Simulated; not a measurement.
Input:

Input:
```yaml
crystal:
  lattice:
    - [3.5381444614, 0.0, 0.0]
    - [-1.7690722307, 3.095073723, 0.0]
    - [0.0, 0.0, 36.0]
  periodic: [true, true, false]
  atoms:
    - { symbol: F, position: [0.3333333333, 0.6666666667, 0.4293393849] }
    - { symbol: Y, position: [0.6666666667, 0.3333333333, 0.4618846682] }
    - { symbol: C, position: [0.0, 0.0, 0.5] }
    - { symbol: Y, position: [0.3333333333, 0.6666666667, 0.5381153318] }
    - { symbol: F, position: [0.6666666667, 0.3333333333, 0.5706606151] }
kpoints:
  mp_grid: { grid: [12, 12, 1] }
basis: { xc_grid: 2 }
hamiltonian:
  xc: pbe
  pseudopotentials: { kind: paw }
scf:
  occupations: { method: gaussian, width: 0.005 }
relax:
  f_tol: 0.005
  max_steps: 150
output:
  eigenvalues: true
  stress: true
  write_potential: true
  volumetric_format: []
```

Output (shortened):

```
WARN output.stress: scf.convergence.dr2_threshold = 2.5e-8 eV (the default of a walk held to its f_tol) is looser than the 5e-10 eV advised for a printed …
Pseudopotential: F, paw, valence charge 7
Pseudopotential: Y, paw, valence charge 11
Pseudopotential: C, paw, valence charge 4
Functional definition: PBE
Crystal: 5 atoms, lattice volume = 394.229 Å³
Basis set: ecut = 420 eV, 7611 PW (Γ), exchange–correlation on 48×48×486 points (8 copies of the dense FFT grid, shifted against one another)
Bands: 25, of which v1, the nominal top of the filled ones, is band 20 counted from 1 (19 counted from 0)
Symmetry: 4 space group operations
Space group: C2/m (ITA 12), of the structure as read, at distance tolerance 7.3e-5 Å
k-points: 43 of 144
SCF iter   1: F=—  HF=-9571.441153 eV  |F-HF|=—  |Δ(HF+E_count)|=         —  Δρ=2.18e-3  dr2=1.86e-2  ethr=1.77e-3  ⟨swp⟩=10.8  Hψ=7441  notcnv=0
preconditioner: auto → Resta (q_TF=auto, 1.863 Å⁻¹)
SCF iter   2: F=—  HF=-9571.437786 eV  |F-HF|=—  |Δ(HF+E_count)|=   3.37e-3  Δρ=1.14e-3  dr2=6.22e-3  ethr=4.65e-5  ⟨swp⟩=4.8  Hψ=2763  notcnv=0  defer=43
SCF iter   3: F=—  HF=-9571.437141 eV  |F-HF|=—  |Δ(HF+E_count)|=   6.44e-4  Δρ=6.85e-4  dr2=2.08e-3  ethr=1.55e-5  ⟨swp⟩=3.0  Hψ=1732  notcnv=0  defer=43
SCF iter   4: F=—  HF=-9571.436813 eV  |F-HF|=—  |Δ(HF+E_count)|=   3.28e-4  Δρ=1.30e-4  dr2=4.72e-5  ethr=5.21e-6  ⟨swp⟩=3.4  Hψ=2204  notcnv=0  defer=43
SCF iter   5: F=—  HF=-9571.436966 eV  |F-HF|=—  |Δ(HF+E_count)|=   1.53e-4  Δρ=6.63e-5  dr2=1.25e-5  ethr=1.18e-7  ⟨swp⟩=3.3  Hψ=2490  notcnv=0  defer=43
SCF iter   6: F=—  HF=-9571.436970 eV  |F-HF|=—  |Δ(HF+E_count)|=   3.86e-6  Δρ=2.34e-5  dr2=1.19e-6  ethr=3.13e-8  ⟨swp⟩=4.0  Hψ=2416  notcnv=0  defer=43
SCF iter   7: F=-9571.436972 eV  HF=-9571.436972 eV  |F-HF|=6.83e-9  |Δ(HF+E_count)|=   2.38e-6  Δρ=5.20e-6  dr2=1.01e-7  ethr=1.56e-9  ⟨swp⟩=24.6  Hψ=12600  notcnv=0
SCF 1 converged in 7 iterations: F = -9571.436972 eV  dr2 = 1.01e-7
relax step   1: F+E_penalty+E_count = -9571.43697241 eV  Δ(F+E_penalty+E_count) = +0.000e0 eV  max|allowed force component| = 5.191e-2 eV/Å  Δτ_max = 0.0000 Å  (7 SCF iters, dr2 threshold 6.25e-7 eV, accepted)
Crystal: 5 atoms, lattice volume = 394.229 Å³
iter 1 solved again at ethr=2.17e-5 eV; its pass at ethr=3.10e-3 eV (dr2=8.66e-3 eV) is discarded
SCF iter   1: F=—  HF=-9571.434897 eV  |F-HF|=—  |Δ(HF+E_count)|=         —  Δρ=1.23e-3  dr2=7.48e-3  ethr=2.17e-5  ⟨swp⟩=3.1  Hψ=3963  notcnv=0  defer=43
preconditioner: auto → Resta (q_TF=auto, 1.863 Å⁻¹)
SCF iter   2: F=—  HF=-9571.433224 eV  |F-HF|=—  |Δ(HF+E_count)|=   1.67e-3  Δρ=6.16e-4  dr2=2.05e-3  ethr=1.87e-5  ⟨swp⟩=4.0  Hψ=2129  notcnv=0  defer=43
SCF iter   3: F=—  HF=-9571.432888 eV  |F-HF|=—  |Δ(HF+E_count)|=   3.36e-4  Δρ=3.49e-4  dr2=5.24e-4  ethr=5.14e-6  ⟨swp⟩=3.2  Hψ=1886  notcnv=0  defer=43
SCF iter   4: F=—  HF=-9571.432835 eV  |F-HF|=—  |Δ(HF+E_count)|=   5.24e-5  Δρ=1.48e-4  dr2=8.36e-5  ethr=1.31e-6  ⟨swp⟩=2.6  Hψ=1747  notcnv=0  defer=43
SCF iter   5: F=—  HF=-9571.433095 eV  |F-HF|=—  |Δ(HF+E_count)|=   2.59e-4  Δρ=3.96e-5  dr2=5.55e-6  ethr=2.09e-7  ⟨swp⟩=2.8  Hψ=2013  notcnv=0  defer=43
SCF iter   6: F=—  HF=-9571.433095 eV  |F-HF|=—  |Δ(HF+E_count)|=   2.64e-7  Δρ=7.11e-6  dr2=1.83e-7  ethr=4.21e-10  ⟨swp⟩=22.9  Hψ=13070  notcnv=0
iter 7 did not close the SCF: its close was put off until two iterations running show no level that it waits for move by more than its bar …
SCF iter   7: F=-9571.433095 eV  HF=-9571.433095 eV  |F-HF|=4.43e-8  |Δ(HF+E_count)|=   1.13e-9  Δρ=4.28e-6  dr2=5.04e-8  ethr=4.21e-10  ⟨swp⟩=12.3  Hψ=8659  notcnv=0
SCF iter   8: F=-9571.433095 eV  HF=-9571.433095 eV  |F-HF|=9.84e-10  |Δ(HF+E_count)|=   1.14e-8  Δρ=6.57e-7  dr2=1.46e-9  ethr=1.26e-10  ⟨swp⟩=9.5  Hψ=8206  notcnv=0
SCF 2 converged in 8 iterations: F = -9571.433095 eV  dr2 = 1.46e-9
relax step   2: F+E_penalty+E_count = -9571.43309485 eV  Δ(F+E_penalty+E_count) = +3.878e-3 eV  max|allowed force component| = 2.462e-1 eV/Å  Δτ_max = 0.0308 Å  (8 SCF iters, dr2 threshold 1.68e-7 eV, rejected (line search))
Crystal: 5 atoms, lattice volume = 394.229 Å³
SCF iter   1: F=—  HF=-9571.438351 eV  |F-HF|=—  |Δ(HF+E_count)|=         —  Δρ=9.04e-4  dr2=3.63e-3  ethr=9.24e-5  ⟨swp⟩=3.7  Hψ=2599  notcnv=0  defer=43
preconditioner: auto → Resta (q_TF=auto, 1.863 Å⁻¹)
SCF iter   2: F=—  HF=-9571.437699 eV  |F-HF|=—  |Δ(HF+E_count)|=   6.52e-4  Δρ=4.72e-4  dr2=1.30e-3  ethr=9.07e-6  ⟨swp⟩=3.9  Hψ=2560  notcnv=0  defer=43
SCF iter   3: F=—  HF=-9571.437478 eV  |F-HF|=—  |Δ(HF+E_count)|=   2.21e-4  Δρ=2.56e-4  dr2=2.26e-4  ethr=3.26e-6  ⟨swp⟩=2.9  Hψ=1730  notcnv=0  defer=43
SCF iter   4: F=—  HF=-9571.437461 eV  |F-HF|=—  |Δ(HF+E_count)|=   1.72e-5  Δρ=1.07e-4  dr2=3.53e-5  ethr=5.65e-7  ⟨swp⟩=3.5  Hψ=2149  notcnv=0  defer=43
SCF iter   5: F=—  HF=-9571.437630 eV  |F-HF|=—  |Δ(HF+E_count)|=   1.70e-4  Δρ=3.88e-5  dr2=4.02e-6  ethr=8.81e-8  ⟨swp⟩=2.7  Hψ=1966  notcnv=0  defer=43
SCF iter   6: F=—  HF=-9571.437630 eV  |F-HF|=—  |Δ(HF+E_count)|=   3.19e-8  Δρ=6.54e-6  dr2=1.15e-7  ethr=1.01e-8  ⟨swp⟩=3.3  Hψ=2151  notcnv=0  defer=43
SCF iter   7: F=-9571.437630 eV  HF=-9571.437630 eV  |F-HF|=4.63e-9  |Δ(HF+E_count)|=   2.93e-8  Δρ=2.58e-6  dr2=1.17e-8  ethr=2.50e-10  ⟨swp⟩=22.7  Hψ=11289  notcnv=0
SCF 3 converged in 7 iterations: F = -9571.437630 eV  dr2 = 1.17e-8
relax step   3: F+E_penalty+E_count = -9571.43763021 eV  Δ(F+E_penalty+E_count) = -6.578e-4 eV  max|allowed force component| = 1.453e-2 eV/Å  Δτ_max = 0.0109 Å  (7 SCF iters, accepted)
Crystal: 5 atoms, lattice volume = 394.229 Å³
SCF iter   1: F=—  HF=-9571.437494 eV  |F-HF|=—  |Δ(HF+E_count)|=         —  Δρ=4.57e-5  dr2=1.07e-5  ethr=2.92e-7  ⟨swp⟩=2.0  Hψ=2321  notcnv=0  defer=36
preconditioner: auto → Resta (q_TF=auto, 1.863 Å⁻¹)
SCF iter   2: F=—  HF=-9571.437660 eV  |F-HF|=—  |Δ(HF+E_count)|=   1.66e-4  Δρ=1.97e-5  dr2=1.79e-6  ethr=2.68e-8  ⟨swp⟩=3.3  Hψ=2403  notcnv=0  defer=37
SCF iter   3: F=—  HF=-9571.437660 eV  |F-HF|=—  |Δ(HF+E_count)|=   3.94e-7  Δρ=1.08e-5  dr2=6.81e-7  ethr=4.47e-9  ⟨swp⟩=3.6  Hψ=2244  notcnv=0  defer=37
SCF iter   4: F=—  HF=-9571.437660 eV  |F-HF|=—  |Δ(HF+E_count)|=   1.24e-7  Δρ=3.61e-6  dr2=3.30e-8  ethr=1.70e-9  ⟨swp⟩=2.5  Hψ=1693  notcnv=0  defer=37
SCF iter   5: F=-9571.437660 eV  HF=-9571.437660 eV  |F-HF|=9.90e-10  |Δ(HF+E_count)|=   1.74e-9  Δρ=8.79e-7  dr2=2.23e-9  ethr=6.25e-11  ⟨swp⟩=16.7  Hψ=9872  notcnv=0
SCF 4 converged in 5 iterations: F = -9571.437660 eV  dr2 = 2.23e-9
relax step   4: F+E_penalty+E_count = -9571.43765993 eV  Δ(F+E_penalty+E_count) = -2.972e-5 eV  max|allowed force component| = 1.108e-2 eV/Å  Δτ_max = 0.0014 Å  (5 SCF iters, accepted)
Crystal: 5 atoms, lattice volume = 394.229 Å³
SCF iter   1: F=—  HF=-9571.437521 eV  |F-HF|=—  |Δ(HF+E_count)|=         —  Δρ=6.38e-5  dr2=1.57e-5  ethr=5.12e-7  ⟨swp⟩=2.7  Hψ=2413  notcnv=0  defer=43
preconditioner: auto → Resta (q_TF=auto, 1.863 Å⁻¹)
SCF iter   2: F=—  HF=-9571.437687 eV  |F-HF|=—  |Δ(HF+E_count)|=   1.65e-4  Δρ=2.86e-5  dr2=2.84e-6  ethr=3.92e-8  ⟨swp⟩=3.2  Hψ=2634  notcnv=0  defer=43
SCF iter   3: F=—  HF=-9571.437686 eV  |F-HF|=—  |Δ(HF+E_count)|=   2.46e-7  Δρ=1.94e-5  dr2=2.52e-6  ethr=7.10e-9  ⟨swp⟩=3.7  Hψ=2355  notcnv=0  defer=43
SCF iter   4: F=—  HF=-9571.437686 eV  |F-HF|=—  |Δ(HF+E_count)|=   4.79e-7  Δρ=4.64e-6  dr2=3.06e-8  ethr=6.29e-9  ⟨swp⟩=2.0  Hψ=1492  notcnv=0  defer=43
SCF iter   5: F=-9571.437686 eV  HF=-9571.437686 eV  |F-HF|=1.47e-9  |Δ(HF+E_count)|=   6.97e-9  Δρ=1.06e-6  dr2=2.74e-9  ethr=6.25e-11  ⟨swp⟩=18.5  Hψ=10412  notcnv=0
SCF 5 converged in 5 iterations: F = -9571.437686 eV  dr2 = 2.74e-9
relax step   5: F+E_penalty+E_count = -9571.43768600 eV  Δ(F+E_penalty+E_count) = -2.607e-5 eV  max|allowed force component| = 4.481e-4 eV/Å  Δτ_max = 0.0015 Å  (5 SCF iters, accepted)
WARN: The output density's exchange-correlation potential varies sharply where the density is thin …
the relaxation is at rest under the 4 symmetry operations that the run kept from its start: a minimum is not shown …
SCF converged after 5 iterations
Stability not checked: this state was not tested for a lower state beside it, because too few of the mixer's solves of this state at the end of the SCF gave a …
Free energy (F): -9571.437686 eV
Harris-Foulkes:  -9571.437686 eV  (|F-HF|=1.47e-9)
Internal energy: -9571.437686 eV  (E = F + TS)
E sigma→0 (E₀):  -9571.437686 eV
Fermi energy:    -3.723272 eV
--- Per-component energies (eV) ---
  E_band       = -782.136198
  E_kinetic    = 1114.037637
  E_local      = -92724.643373  (includes V_loc(G=0)·N_el)
  E_nonlocal   = 272.369778
  E_hartree    = 45733.413463
  E_xc         = -557.631200
  E_vxc        = -666.544782  (∫ρ·V_xc dr)
  E_paw        = -6150.154983  (= ΣΔE_a)
  E_vpaw       = -244.189263  (= ΣTr[D̂ρ^β])
  E_aug_tail   = 0.004139  (compensation charges beyond the density's cutoff)
  E_ewald      = 42741.166853
  E_smearing   =  0.000000  (= −TS)
  E_closure    = 0.000000  (closes the sum)
  Σ components = -9571.437686   (vs F -9571.437686, Δ=0.00e0)
  [band-id]    e_kinetic+e_local+e_nonlocal+2·e_hartree+e_vxc+e_vpaw+e_augmentation_tail = -782.138939   (vs E_band -782.136198, Δ=-2.74e-3)
--- Forces (eV/Å), atoms counted from 1 ---
  atom   1  F      0.00000000     0.00002627    -0.00004690
  atom   2  Y      0.00000000    -0.00044807     0.00001678
  atom   3  C      0.00000000     0.00000000     0.00000000
  atom   4  Y      0.00000000     0.00044807    -0.00001678
  atom   5  F      0.00000000    -0.00002627     0.00004690
  max |Σ_I F_I| component: 0.0 eV/Å
--- 2D stress c σ (N/m, compression-positive) ---
        1.517756       0.000000       0.000000
        0.000000       0.347820       0.000000
        0.000000       0.000000       0.000000
  P = ½ c Tr σ = 0.9328 N/m
--- Band table (eV; the first three rows and the last of 43) ---
  k-point 0: bands = ["-45.7787", "-45.7205", "-28.7101", "-28.6889", "-25.7924", "-25.5802", "-25.5741", "-25.5289", "-25.5232", "-25.3208", "-12.5816", "-10.2910", "-10.1736", "-10.1517", "-10.1277", "-10.1070", "-9.8841", "-5.8021", "-4.3217", "-4.2550", …
  k-point 1: bands = ["-45.7738", "-45.7174", "-28.7145", "-28.6986", "-25.8654", "-25.6057", "-25.5868", "-25.5281", "-25.4711", "-25.3232", "-12.5548", "-10.2535", "-10.1989", "-10.1603", "-10.1417", "-10.1008", "-9.8371", "-5.7166", "-4.5382", "-4.2805", …
  k-point 2: bands = ["-45.7605", "-45.7091", "-28.7295", "-28.7265", "-25.9811", "-25.6551", "-25.6195", "-25.5434", "-25.3969", "-25.3459", "-12.4775", "-10.2517", "-10.2117", "-10.1322", "-10.1163", "-10.0853", "-9.7954", "-5.5148", "-4.9850", "-4.3357", …
  k-point 42: bands = ["-45.6970", "-45.6779", "-28.8344", "-28.8205", "-26.0341", "-25.8974", "-25.8012", "-25.6796", "-25.4778", "-25.3266", "-12.0331", "-10.3583", "-10.3299", "-10.1018", "-9.9996", "-9.8461", "-9.8415", "-5.6703", "-5.1985", "-4.9454", …
  ° read free of the cell's end (the report's vacuum.weakly_bound_levels)
--- Relaxed structure (5 steps of the walk, 4 accepted, 0 SCFs on fresh bases) ---
  F+E_penalty+E_count = -9571.43768600 eV   max|allowed force component| = 4.481e-4 eV/Å
  cell:  # Å, volume = 394.2294 Å³
    - [3.5381444614, 0.0, 0.0]
    - [-1.7690722307, 3.095073723, 0.0]
    - [0.0, 0.0, 36.0]
  atoms:
    - { symbol: F, position: [0.3342612232652422, 0.6685224465304845, 0.429049122196339] }
    - { symbol: Y, position: [0.666447551981199, 0.33289510396239785, 0.46180229560792485] }
    - { symbol: C, position: [0.0, 3.0437407120124587e-54, 0.5] }
    - { symbol: Y, position: [0.3335524480188011, 0.6671048960376023, 0.5381977043920754] }
    - { symbol: F, position: [0.6657387767347578, 0.33147755346951563, 0.570950877803661] }
```

Cost: roughly 100 core-seconds on shared cores.

This run is a variant of the relaxed cell: strain -1 % along x, +0 % along y, atoms relaxed.

The layer was typed in or built on a layer type; whether it exists free-standing was not checked. The strained cell keeps its size and symmetry.

Potentials: the later of the program's two PAW sets.

The program is a plane-wave DFT code.
